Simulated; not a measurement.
# Calculated with an electronic-structure code: CaI2, relaxation

input.yaml:

```yaml
crystal:
  lattice:
    - [3.797502, 0.0, 0.0]
    - [0.0, 6.928245, 0.0]
    - [0.0, 0.0, 15.097916]
  atoms:
    - { symbol: I, position: [0.0, 0.2226, 0.8567] }
    - { symbol: I, position: [0.5, 0.7774, 0.3567] }
    - { symbol: Ca, position: [0.0, 0.4922, 0.0066] }
    - { symbol: Ca, position: [0.5, 0.5078, 0.5066] }
    - { symbol: I, position: [0.0, 0.8824, 0.1135] }
    - { symbol: I, position: [0.5, 0.1176, 0.6135] }
    - { symbol: I, position: [0.0, 0.6161, 0.651] }
    - { symbol: I, position: [0.5, 0.3839, 0.151] }
    - { symbol: I, position: [0.0, 0.2745, 0.3945] }
    - { symbol: I, position: [0.5, 0.7255, 0.8945] }
    - { symbol: Ca, position: [0.0, 0.8849, 0.5] }
    - { symbol: Ca, position: [0.5, 0.1151, 0.0] }
  symmetry: { tolerance: 0.0003 }
kpoints:
  mp_grid: { grid: [7, 4, 2], shift: [0, 0, 0] }
magnetization:
  spin_polarized: false
scf:
  occupations: { method: cold, width: 0.2569 }
  lower_state_search: "off"
hamiltonian:
  pseudopotentials: { kind: paw }
  xc: r2scan
basis:
  ecutwfc: 500
  fft_grid_basis: typed
relax:
  max_steps: 80
  f_tol: 0.03
output:
  forces: true
  stress: true
  eigenvalues: true
  populations: true
  elf: true
  write_potential: true
  volumetric_format: npy
  dos:
    e_range: [-12, 8]
    de: 0.05
    projected: { site_lists: { Ca: [Ca], I: [I] } }
  bader: false
checkpoint:
  read: saved_state
```

Launch command:

```bash
dft run input.yaml --threads 2 --pin off --max-ram 3584MiB --backend cpu --events-out ev --progress --plain --runs-dir out
```

Origin of the cell: a known structure type with other elements, at an estimated volume, so it need not be a known compound.

The saved state is a converged single point of the same cell.

Steps:

| step | ΔF (meV/atom) | max force component (eV/Å) | SCF iterations | step was |
| --- | --- | --- | --- | --- |
| 1 | 0.0 | 2.346 | 6 | accepted |
| 2 | -112.2 | 0.782 | 6 | accepted |
| 3 | -166.1 | 0.214 | 6 | accepted |
| 4 | -172.8 | 0.126 | 7 | accepted |
| 5 | -173.7 | 0.042 | 7 | accepted |
| 6 | -173.8 | 0.021 | 6 | accepted |

The starting structure.

Space group Pmn2_1 (No. 31); the run's cell has a = 3.798 Å, b = 6.928 Å, c = 15.098 Å, α = 90.00°, β = 90.00°, γ = 90.00°. Shortest distances: Ca–I 2.93 Å, Ca–Ca 3.23 Å.

After:

Space group Cmc2_1 (No. 36); the run's cell has a = 3.798 Å, b = 6.928 Å, c = 15.098 Å, α = 90.00°, β = 90.00°, γ = 90.00°. Shortest distances: Ca–I 3.01 Å.

```yaml
crystal:
  lattice:
    - [3.79750, 0.00000, 0.00000]
    - [0.00000, 6.92825, 0.00000]
    - [0.00000, 0.00000, 15.09792]
  atoms:
    - { symbol: I, position: [0.00000, 0.26268, 0.87047] }
    - { symbol: I, position: [0.50000, 0.73732, 0.37047] }
    - { symbol: Ca, position: [0.00000, 0.58933, 0.00385] }
    - { symbol: Ca, position: [0.50000, 0.41067, 0.50385] }
    - { symbol: I, position: [0.00000, 0.91611, 0.13705] }
    - { symbol: I, position: [0.50000, 0.08389, 0.63705] }
    - { symbol: I, position: [0.00000, 0.58347, 0.63692] }
    - { symbol: I, position: [0.50000, 0.41653, 0.13692] }
    - { symbol: I, position: [0.00000, 0.23701, 0.37037] }
    - { symbol: I, position: [0.50000, 0.76299, 0.87037] }
    - { symbol: Ca, position: [0.00000, 0.91053, 0.50364] }
    - { symbol: Ca, position: [0.50000, 0.08947, 0.00364] }
```

| Quantity | Value |
| --- | --- |
| Free energy lowered by | 173.8 meV/atom |
| Final pressure | 6.69 GPa |
| Relaxation steps listed | 6 |
| Gap on the mesh | 2.40 eV |

Caveats: no spin-orbit coupling, though heavy elements are present; the SCF threshold is looser than advised for a stress; the relaxation held the start's symmetry, so the end may be a saddle point; wide smearing.

Time: 13 min on 2 threads of Arm Neoverse V2 (shared host), peak memory 2.3 GiB, from a saved density.
